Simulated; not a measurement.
Values for one crystal, relaxed and computed with DFT-PBE with PAW potentials; other levels are named.

- Volume per atom = 12.17 Å³
- Electronic character = metallic (no gap)
- Density of states at the Fermi level = 0.93 states/eV per atom (mean over ±0.08 eV)
- Bulk modulus (Birch–Murnaghan fit) = 143 GPa
- Pressure derivative B′ = 6.1
- Formation energy from the elements (no fitted shifts) = -0.58 eV/atom

Question: Pick the material that matches.
A) Ti3CuC2, P6_3/mmc (Ti on 4f, Ti on 2a, Cu on 2b, C on 4f)
B) MgTi3N3O, P4/mmm (Pearson symbol tP8)
C) AlMo2C, P6_3/mmc (Al on 2d, Mo on 4f, C on 2a)
D) TiC, rock salt

Answer: A, Ti3CuC2, P6_3/mmc (Ti on 4f, Ti on 2a, Cu on 2b, C on 4f)

The start of the workflow was typed in or built on a structure type; neither database checked (COD, Materials Project) lists it. Its standing as an ambient phase is unchecked. Symmetry was held in the PBE relaxation; whether a distortion lowers the energy is not shown. The run is not spin-polarised. The references are the lowest solids computed at this level, not always the standard phases.

Potentials: the earlier of the program's two PAW sets.
